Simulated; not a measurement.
Input:

Input:
```yaml
crystal:
  lattice:
    - [3.3077352024, 0.0, 0.0]
    - [-1.6538676012, 2.8645827142, 0.0]
    - [0.0, 0.0, 13.1688331509]
  atoms:
    - { symbol: Mo, position: [0.6666666667, 0.3333333333, 0.25] }
    - { symbol: Mo, position: [0.3333333333, 0.6666666667, 0.75] }
    - { symbol: Se, position: [0.3333333333, 0.6666666667, 0.3757006273] }
    - { symbol: Se, position: [0.6666666667, 0.3333333333, 0.6242993727] }
    - { symbol: Se, position: [0.6666666667, 0.3333333333, 0.8757006273] }
    - { symbol: Se, position: [0.3333333333, 0.6666666667, 0.1242993727] }
kpoints:
  mp_grid: { grid: [8, 8, 2] }
hamiltonian:
  xc: r2scan
  dispersion: d4
  pseudopotentials: { kind: paw }
scf:
  occupations: { method: fixed }
output:
  optics: { e_range: [0.0, 15.0], de: 0.05, sigma: 0.1, bands: { spectra_wanted_up_to: 12 eV } }
```

Output (shortened):

```
output.optics: the spectra are integrated over the Brillouin zone by k·p interpolation around the k-points, where levels, occupations, output.optics.sigma and …
Pseudopotential: Mo, paw, valence charge 14
Pseudopotential: Se, paw, valence charge 16
Functional definition: r2SCAN
Crystal: 6 atoms, lattice volume = 124.778 Å³
Basis set: ecut = 500 eV, 3121 PW (Γ), exchange–correlation on 100×100×400 points (64 copies of the dense FFT grid, shifted against one another)
Bands: 56, of which v1, the nominal top of the filled ones, is band 46 counted from 1 (45 counted from 0)
Symmetry: 24 space group operations
Space group: P63/mmc (ITA 194), of the structure as read, at distance tolerance 5.0e-5 Å
k-points: 20 of 128
SCF iter   1: F=—  HF=-31853.106587 eV  |F-HF|=—  |Δ(HF+E_count)|=         —  Δρ=1.27e-2  dr2=4.43e-1  dr2_τ=6.80e-2  ethr=1.77e-3  ⟨swp⟩=4.9  Hψ=3432  notcnv=0  defer=138
preconditioner: auto → Resta (q_TF=auto, 2.593 Å⁻¹)
SCF iter   2: F=—  HF=-31853.136259 eV  |F-HF|=—  |Δ(HF+E_count)|=   2.97e-2  Δρ=5.64e-3  dr2=5.19e-2  dr2_τ=2.34e-2  ethr=4.81e-4  ⟨swp⟩=2.2  Hψ=1625  notcnv=0  defer=145
SCF iter   3: F=—  HF=-31853.135316 eV  |F-HF|=—  |Δ(HF+E_count)|=   9.43e-4  Δρ=2.96e-3  dr2=4.22e-3  dr2_τ=2.89e-4  ethr=5.64e-5  ⟨swp⟩=2.0  Hψ=1362  notcnv=0  defer=158
SCF iter   4: F=—  HF=-31853.140128 eV  |F-HF|=—  |Δ(HF+E_count)|=   4.81e-3  Δρ=3.17e-4  dr2=1.91e-4  dr2_τ=2.12e-5  ethr=4.59e-6  ⟨swp⟩=2.6  Hψ=1628  notcnv=0  defer=158
SCF iter   5: F=—  HF=-31853.140075 eV  |F-HF|=—  |Δ(HF+E_count)|=   5.31e-5  Δρ=9.81e-5  dr2=1.30e-5  dr2_τ=4.47e-7  ethr=2.08e-7  ⟨swp⟩=2.0  Hψ=1960  notcnv=0  defer=157
SCF iter   6: F=—  HF=-31853.140081 eV  |F-HF|=—  |Δ(HF+E_count)|=   5.83e-6  Δρ=3.67e-5  dr2=2.63e-6  dr2_τ=1.57e-7  ethr=1.41e-8  ⟨swp⟩=3.0  Hψ=2000  notcnv=0  defer=49
SCF iter   7: F=—  HF=-31853.140072 eV  |F-HF|=—  |Δ(HF+E_count)|=   8.97e-6  Δρ=8.95e-6  dr2=1.42e-7  dr2_τ=4.71e-9  ethr=2.86e-9  ⟨swp⟩=2.0  Hψ=1468  notcnv=0  defer=40
SCF iter   8: F=—  HF=-31853.140072 eV  |F-HF|=—  |Δ(HF+E_count)|=   9.61e-8  Δρ=1.83e-6  dr2=4.01e-9  dr2_τ=1.66e-10  ethr=1.54e-10  ⟨swp⟩=2.0  Hψ=1440  notcnv=0  defer=40
SCF iter  10: F=-31853.140072 eV  HF=-31853.140072 eV  |F-HF|=0.00e0  |Δ(HF+E_count)|=  1.71e-10  Δρ=6.72e-8  dr2=4.86e-12  dr2_τ=2.89e-13  ethr=1.00e-12  ⟨swp⟩=8.8  Hψ=4510  notcnv=0
SCF 1 converged in 10 iterations: F = -31853.140072 eV  dr2 = 4.86e-12
NSCF: frozen V_eff on 20 k-points
Optics k sum: 0 of 20 k-points
Optics k sum: 1 of 20 k-points
Optics k sum: 2 of 20 k-points
Optics k sum: 3 of 20 k-points
Optics k sum: 4 of 20 k-points
Optics k sum: 5 of 20 k-points
Optics k sum: 6 of 20 k-points
Optics k sum: 7 of 20 k-points
Optics k sum: 8 of 20 k-points
Optics k sum: 9 of 20 k-points
Optics k sum: 10 of 20 k-points
Optics k sum: 11 of 20 k-points
Optics k sum: 12 of 20 k-points
Optics k sum: 13 of 20 k-points
Optics k sum: 14 of 20 k-points
Optics k sum: 15 of 20 k-points
Optics k sum: 16 of 20 k-points
Optics k sum: 17 of 20 k-points
Optics k sum: 18 of 20 k-points
Optics k sum: 19 of 20 k-points
Optics k sum: 20 of 20 k-points
Optics k sum: 0 of 20 k-points
Optics k sum: 1 of 20 k-points
Optics k sum: 2 of 20 k-points
Optics k sum: 3 of 20 k-points
Optics k sum: 4 of 20 k-points
Optics k sum: 5 of 20 k-points
Optics k sum: 6 of 20 k-points
Optics k sum: 7 of 20 k-points
Optics k sum: 8 of 20 k-points
Optics k sum: 9 of 20 k-points
Optics k sum: 10 of 20 k-points
Optics k sum: 11 of 20 k-points
Optics k sum: 12 of 20 k-points
Optics k sum: 13 of 20 k-points
Optics k sum: 14 of 20 k-points
Optics k sum: 15 of 20 k-points
Optics k sum: 16 of 20 k-points
Optics k sum: 17 of 20 k-points
Optics k sum: 18 of 20 k-points
Optics k sum: 19 of 20 k-points
Optics k sum: 20 of 20 k-points
NSCF: frozen V_eff on 1 k-points
NSCF: frozen V_eff on 1 k-points
output.optics: what the bands over the 84 summed would add to eps1, eps2 and the energy-loss function is held between a lower and an upper bound (7 Lanczos …
SCF converged after 10 iterations
Free energy (F): -31853.140072 eV
Harris-Foulkes:  -31853.140072 eV  (|F-HF|=0.00e0)
Internal energy: -31853.140072 eV  (E = F + TS)
E sigma→0 (E₀):  -31853.140072 eV
Fermi energy:    11.729540 eV
--- Per-component energies (eV) ---
  E_band       = -1755.952646
  E_kinetic    = 1357.879311
  E_local      = -12272.843478  (includes V_loc(G=0)·N_el)
  E_nonlocal   = -2094.991068
  E_hartree    = 5799.680354
  E_xc         = -751.919737
  E_vxc        = -937.467913  (∫ρ·V_xc dr)
  E_paw        = -14135.034182  (= ΣΔE_a)
  E_vpaw       = 537.620783  (= ΣTr[D̂ρ^β])
  E_aug_tail   = -0.000820  (compensation charges beyond the density's cutoff)
  E_vtau       = 54.489693  (kinetic-family band-sum trace: ∫τ·v_τ [+ j·A + Jᵃ·Aᵃ] dr)
  E_ewald      = -9747.450666
  E_disp       = -0.958298  (pairwise vdW)
  E_core_change = -7.501488  (= ΣΔE_core)
  E_smearing   =  0.000000  (= −TS)
  E_closure    = 0.000000  (closes the sum)
  Σ components = -31853.140072   (vs F -31853.140072, Δ=0.00e0)
  [band-id]    e_kinetic+e_local+e_nonlocal+2·e_hartree+e_vxc+e_vpaw+e_augmentation_tail+e_vtau = -1755.952784   (vs E_band -1755.952646, Δ=-1.39e-4)
--- Band table (eV; the first three rows and the last of 20) ---
  k-point 0: bands = ["-51.4442", "-51.4442", "-36.8785", "-36.8785", "-36.8785", "-36.8785", "-36.8780", "-36.8780", "-36.8780", "-36.8780", "-36.8402", "-36.8402", "-36.8400", "-36.8400", "-36.8390", "-36.8390", "-36.8388", "-36.8388", "-36.8243", …
  k-point 1: bands = ["-51.4442", "-51.4442", "-36.8785", "-36.8785", "-36.8785", "-36.8785", "-36.8780", "-36.8780", "-36.8780", "-36.8780", "-36.8401", "-36.8401", "-36.8401", "-36.8401", "-36.8389", "-36.8389", "-36.8389", "-36.8389", "-36.8242", …
  k-point 2: bands = ["-51.4406", "-51.4406", "-36.8783", "-36.8783", "-36.8781", "-36.8781", "-36.8778", "-36.8778", "-36.8773", "-36.8773", "-36.8403", "-36.8403", "-36.8401", "-36.8401", "-36.8394", "-36.8392", "-36.8391", "-36.8389", "-36.8240", …
  k-point 19: bands = ["-51.4171", "-51.4171", "-36.8769", "-36.8769", "-36.8759", "-36.8759", "-36.8747", "-36.8747", "-36.8746", "-36.8746", "-36.8419", "-36.8419", "-36.8410", "-36.8410", "-36.8400", "-36.8400", "-36.8396", "-36.8396", "-36.8219", …
```

Cost: roughly 6 core-minutes on shared cores.

Space group P6_3/mmc. Symmetry was held in the r²SCAN+D4 relaxation. No spin polarisation was allowed. Spin–orbit coupling is left out wherever it is not named.

Potentials: the later of the program's two PAW sets.

The program is a plane-wave DFT code.
